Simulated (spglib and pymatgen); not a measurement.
Space group C2/m (No. 12); a = 7.2442 Å, b = 4.2091 Å, c = 5.1945 Å, α = γ = 90.00°, β = 90.12°

```csv
atom,site,symmetry,x,y,z
Te,4i,m,0.3187,0.0000,0.2891
Au,2a,2/m,0.0000,0.0000,0.0000
```

Task: Generate every atomic position in the conventional cell.

Result: 6 atoms, in fractional coordinates:

```tsv
atom	x	y	z
Te	0.1813	0.5000	0.7109
Te	0.3187	0.0000	0.2891
Te	0.6813	0.0000	0.7109
Te	0.8187	0.5000	0.2891
Au	0.0000	0.0000	0.0000
Au	0.5000	0.5000	0.0000
```

Coordinates from mp-567525 of the Materials Project (computed, not measured). Worked out with spglib and pymatgen to 0.01 Å.
